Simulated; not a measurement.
## K2Pt: distorted cells

These are results of DFT PBEsol, scalar-relativistic, plane waves, PAW, not measurements.

Cutoff 420 eV; k points 6×6×6 on the computed 3-atom cell (Γ-centred); Gaussian smearing, width 0.02 eV; no spin polarisation.

Reference cell:

```xyz
3
Lattice="0.0000 3.7815 3.7815 3.7815 0.0000 3.7815 3.7815 3.7815 0.0000" Properties=species:S:1:pos:R:3 pbc="T T T"
K     5.6722    5.6722    5.6722
K     1.8907    1.8907    1.8907
Pt    0.0000    0.0000    0.0000
```

Each variant moves atoms of this cell by the vectors given, if any (Å), and then applies a symmetric strain (tensor components, Cartesian axes). The reference cell isn't relaxed at this level. Energies are per atom at zero smearing, counted from the lowest variant. Pressure is positive in compression.

1. strain (xx yy zz yz xz xy, %) 4.66 4.66 4.66 -4.00 4.00 -4.00; moves: K1 (0.059, -0.059, 0.059); K2 (-0.078, 0.078, -0.078); Pt3 (0.020, -0.020, 0.020)
2. strain (xx yy zz yz xz xy, %) 4.87 4.87 4.87 0.00 0.00 0.00
3. strain (xx yy zz yz xz xy, %) 5.07 3.57 3.57 0.00 0.00 0.00
4. strain (xx yy zz yz xz xy, %) 1.15 -4.12 -3.88 -6.00 0.77 3.27; moves: K1 (-0.023, 0.093, 0.016); K2 (-0.060, -0.100, -0.004); Pt3 (0.083, 0.007, -0.012)
5. strain (xx yy zz yz xz xy, %) 1.64 1.64 2.42 2.00 -2.00 -0.69; moves: K1 (0.064, -0.064, 0.036); K2 (0.011, -0.011, 0.046); Pt3 (-0.075, 0.075, -0.082)
6. strain (xx yy zz yz xz xy, %) 0.02 -1.48 -1.48 0.00 0.00 0.00
7. no strain; moves: K2 (0.000, 0.090, 0.000)
8. no strain; moves: K1 (0.045, 0.000, 0.000)

| variant | ΔE (meV/atom) | P (GPa) | largest force (eV/Å) | gap on mesh (eV) | space group |
| --- | --- | --- | --- | --- | --- |
| 1 | 57.2 | -1.56 | 0.15 | 0.94 | R3m |
| 2 | 49.5 | -2.03 | 0.00 | 1.12 | Fm-3m |
| 3 | 38.4 | -1.85 | 0.00 | 1.15 | I4/mmm |
| 4 | 40.1 | 1.17 | 0.42 | 1.23 | P1 |
| 5 | 25.4 | -1.12 | 0.29 | 1.15 | Cm |
| 6 | 0.0 | -0.08 | 0.00 | 1.39 | I4/mmm |
| 7 | 3.5 | -0.52 | 0.12 | 1.33 | Imm2 |
| 8 | 2.2 | -0.53 | 0.06 | 1.34 | Imm2 |

Spin-orbit coupling is left out, which matters for the bands of heavy elements.

Run times: 8 timed runs behind this (PBEsol single point; inputs of 3 atoms) took 5 to 33 s of wall time each (median 15 s), on one thread (processor not recorded). Launch command: `dft run input.yaml --threads 1 --pin off --max-ram 1331MiB --backend cpu --events-out ev --progress --plain --runs-dir out`. The program was a development build.
